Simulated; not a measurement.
AlIr:
```yaml
crystal:
  lattice:
    - [1.41381, -4.77086, 0.00000]
    - [1.41381, 4.77086, 0.00000]
    - [0.00000, 0.00000, 4.14089]
  atoms:
    - { symbol: Al, position: [0.58581, 0.41419, 0.25000] }
    - { symbol: Ir, position: [0.84889, 0.15111, 0.25000] }
    - { symbol: Al, position: [0.41419, 0.58581, 0.75000] }
    - { symbol: Ir, position: [0.15111, 0.84889, 0.75000] }
```

Relaxed with r²SCAN. Special points in fractions of this cell's reciprocal vectors: Γ (0.000, 0.000, 0.000); Y (-0.500, 0.500, 0.000); C0 (-0.272, 0.728, 0.000); Σ0 (0.272, 0.272, 0.000); Z (0.000, 0.000, 0.500); A0 (0.272, 0.272, 0.500); E0 (-0.272, 0.728, 0.500); T (-0.500, 0.500, 0.500); S (0.000, 0.500, 0.000); R (0.000, 0.500, 0.500).

**Question.** List the band energies nearest the Fermi level at these points for DFT-r²SCAN with PAW potentials.

**Answer.** In eV from the Fermi level; about four levels below and three above (degenerate sets whole), none deeper than 8.9 eV; points with the same levels are listed once.

| k | below | above |
|---|---|---|
| Γ | -1.17 -1.10 -0.84 -0.11 | 4.37 5.70 6.83 |
| Y | -1.71 -1.62 -0.62 -0.55 | 1.54 3.35 3.73 |
| C0 | -3.07 -2.55 -2.45 -1.14 | 0.95 2.27 4.25 |
| Z | -2.00 -2.00 -0.39 -0.39 | 0.13 0.13 4.15 4.15 |
| A0 | -2.17 -2.17 -0.69 -0.69 | 1.97 1.97 4.03 4.03 |
| T | -0.83 -0.83 -0.80 -0.80 | 7.18 7.18 10.07 10.07 |
| S | -2.97 -2.46 -1.46 -1.18 | 0.83 2.29 3.97 |
| R | -2.25 -2.25 -0.35 -0.35 | 2.46 2.46 3.96 3.96 |

Space group Cmcm. The start of the workflow was typed in or built on a structure type; neither database checked (COD, Materials Project) lists it. Whether it is the stable phase at ambient conditions was not checked. The cell was relaxed with r²SCAN under the symmetry of its start; its stability against distortions is not shown here. No spin polarisation was allowed. Spin–orbit coupling is left out wherever it is not named.

Potentials: the earlier of the program's two PAW sets. The files were generated under PBE; for other functionals the program regenerates the frozen cores, and for LDA and PBEsol the local potential too.
